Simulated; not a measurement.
ZnS (zinc blende, F-43m) at seven volumes, plane-wave PAW r²SCAN, scaled uniformly. One row is withheld.

| V (Å³/atom) | P (GPa) | gap on the k-mesh (eV) |
|---|---|---|
| 17.803 | 9.11 | 3.15 |
| 18.389 | 5.57 | 2.99 |
| 18.976 | ? | ? |
| 19.563 | 0.00 | 2.70 |
| 20.150 | -2.18 | 2.57 |
| 20.737 | -4.03 | 2.44 |
| 21.324 | -5.62 | 2.31 |

### Question
Fit the shown pressures and predict the withheld one.

### Answer
P = (3/2)B₀(x^(7/2) − x^(5/2))[1 + (3/4)(B′ − 4)(x − 1)] with x = (V₀/V)^(2/3). Least squares on the six rows gives V₀ = 19.563 Å³/atom, B₀ = 78.6 GPa, B′ = 4.36. At V = 18.976, x = 1.0205 and P = 2.56 GPa. The run itself gave 2.56 GPa.

### Question
Do the same for the gap.

### Answer
A parabola in y = ln(V/V₀) gives E_g = 2.70 + (-4.6)y + (1)y² eV; at y = -0.0305 that is 2.84 eV. The run gave 2.84 eV.

The r²SCAN relaxation kept the symmetry of its start; phonons on a q-mesh show no instability.

Potentials: the later of the program's two PAW sets.
